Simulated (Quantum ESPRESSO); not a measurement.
```
V2CdO6
1.0
    4.70270    -1.77637     0.00000
    4.70270     1.77637     0.00000
   -2.73451     0.00000     6.42063
O V Cd
6 2 1
Direct
  0.02528   0.02528   0.69388
  0.97472   0.97472   0.30612
  0.33250   0.33250   0.87019
  0.66750   0.66750   0.12981
  0.30598   0.30598   0.43778
  0.69402   0.69402   0.56222
  0.18317   0.18317   0.63527
  0.81683   0.81683   0.36473
  0.00000   0.00000   0.00000
```

The geometry is that of Materials Project entry mp-540685, symmetrised and not relaxed again.

Q: What does norm-conserving PBEsol (Quantum ESPRESSO, 102 Ry, no spin-orbit coupling) give for the electronic structure near the Fermi level?

A: The PBEsol gap is 2.18 eV; at least one edge lies off the plotted path, at a point of the SCF mesh. The smallest direct gap is 2.25 eV. Another conduction extremum on the path lies within 0.02 eV, too close to call. Spin-orbit splittings are left out. The 3d shell has no Hubbard U; the runs are without spin polarisation, and magnetic order was not tried.
